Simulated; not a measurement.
The relaxed structure here is a generated cell of Sb: the first start was made by placing the elements on the sites of a structure type, and the end was not matched to a known phase here, so it may be hypothetical. Known forms of Sb include space group No. 166.

One stationary structure of Sb. Space group I4/mmm (No. 139). The numbers are results of PBEsol (plane waves to 420 eV, PAW, scalar-relativistic), not measurements.

Space group I4/mmm (No. 139); a = b = 4.344 Å, c = 6.227 Å, α = β = γ = 90.00°

| atom | site | symmetry | x | y | z |
|---|---|---|---|---|---|
| Sb | 4e | 4mm | 0.0000 | 0.0000 | 0.2301 |
(The calculation used a cell of 2 atoms; values per cell refer to that cell.)

```yaml
volume_per_atom: 29.38 Å³
band_gap: no gap (metallic)
Density of states at the Fermi level: about 0.23 states/eV/atom (0.05 eV Fermi–Dirac broadening, 15×15×15 k-mesh)
shortest_distances: Sb–Sb 2.87 Å
k-mesh: 15×15×15
```

No spin polarisation in the result.

The run could not lose the symmetry of its start: the end is stationary, and may be a saddle point rather than a minimum.

It was reached from a disturbed copy of a Pm-3m (No. 221) cell (AFLOW prototype A_cP1_221_a (A_h)), against which it lies -0.02 eV/atom.
